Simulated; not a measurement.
Given:

AlV₂B₂:
```xyz
5
Lattice="2.9441 0.0000 0.0000 -1.4721 2.5497 0.0000 0.0000 0.0000 7.0508" Properties=species:S:1:pos:R:3 pbc="T T T"
V      0.0000     1.6998     4.9450
V      0.0000     1.6998     2.1059
Al     0.0000     0.0000     0.0000
B      0.0000     0.0000     3.5254
B      1.4721     0.8499     3.5254
```

This is the PBEsol-relaxed structure.

Question: All from PBEsol in a plane-wave PAW code, unless another level is named. Give the highest zone-centre frequency.

Answer: 979 cm^-1.

Question: Next, the bulk modulus (Birch–Murnaghan fit)?

Answer: 1880 kbar.

Space group P-6m2. The start of the workflow was typed in or built on a structure type; neither database checked (COD, Materials Project) lists it. Whether it is the stable phase at ambient conditions was not checked. The PBEsol relaxation kept the symmetry of its start; whether a distortion lowers the energy is not shown. The workflow began spin-polarised and lost its moments. As this level gives no gap, phonon frequencies hold no LO–TO term and depend on the k-mesh and smearing (Fermi–Dirac, 0.1 eV here).

Potentials: the earlier of the program's two PAW sets. The files were generated under PBE; for other functionals the program regenerates the frozen cores, and for LDA and PBEsol the local potential too.
